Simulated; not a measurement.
In the unnamed program at the r²SCAN+D4 level (PAW), ZrCl4 in the monoclinic phase (P2/c; Zr on 2e, Cl on 4g, Cl on 4g) relaxes to a = 6.365 Å, b = 7.477 Å, c = 6.278 Å, β = 108.9°. Cl on 4g has 2 nearest neighbours from 2.50 Å (bent). Against the elements it lies at -2.03 eV/atom, with no fitted shifts.

The Kohn–Sham gap is 4.06 eV (smallest direct gap 4.09 eV). The screened hybrid HSE06 puts the gap at 4.93 eV. Gap from r²SCAN+D4 with spin–orbit coupling: 4.05 eV. Electrons at the band edge weigh 3.0, 4.6, 29 mₑ (principal values).

Bader charges are Zr +2.41, Cl -0.65 to -0.55 e.

The workflow started from a Materials Project entry (that database holds measured and hypothetical structures alike); the Crystallography Open Database files this formula in space group No. 13, but the cells were not matched. Its standing as an ambient phase is unchecked. The r²SCAN+D4 relaxation kept the symmetry of its start; its stability against distortions is not shown here. No spin polarisation was allowed. The references are the lowest solids computed at this level, not always the standard phases (solids in place of the gases). Spin–orbit coupling is left out wherever it is not named.

Potentials: the earlier of the program's two PAW sets. The files were generated under PBE; for other functionals the program regenerates the frozen cores, and for LDA and PBEsol the local potential too.
